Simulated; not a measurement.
Data sheet: Ce (DFT)

Ce:
```
CELL_PARAMETERS angstrom
      0.00000     2.29587     2.29587
      2.29587     0.00000     2.29587
      2.29587     2.29587     0.00000
ATOMIC_POSITIONS crystal
  Ce 0.00000 0.00000 0.00000
```

Space group Fm-3m (No. 225), fcc (Cu type); conventional cell a = 4.5917 Å, b = 4.5917 Å, c = 4.5917 Å, α = 90.00°, β = 90.00°, γ = 90.00°.

Method: plane-wave PAW PBE+D3(BJ). Structure relaxed to zero pressure with the same functional. Other levels are named where they apply.

**Cell and energy**

| Property | Result |
|---|---|
| Volume per atom | 24.20 Å³ |
| Density | 9.61 g/cm³ |

**Electronic structure**

| Property | Value |
|---|---|
| Electronic character | metallic (no gap) |
| Density of states at the Fermi level | 1.7 states/eV per atom (mean over ±0.08 eV) |

**Magnetism**

| Property | Value |
|---|---|
| Magnetic order | non-magnetic (starting moments vanished) |

Its a lies over 2 % below tabulated measurements, which for a 4f metal can also mean another valence state (as α- against γ-cerium).

Symmetry was held in the PBE+D3(BJ) relaxation. The workflow began spin-polarised and lost its moments. The volume lies over 15 % below that of the usual cell of this phase: another minimum, or an error of the functional. The 4f shell is in the valence. No Hubbard U is applied. The pairwise dispersion correction was not fitted to metals. Spin–orbit coupling is left out wherever it is not named.

Potentials: the earlier of the program's two PAW sets.
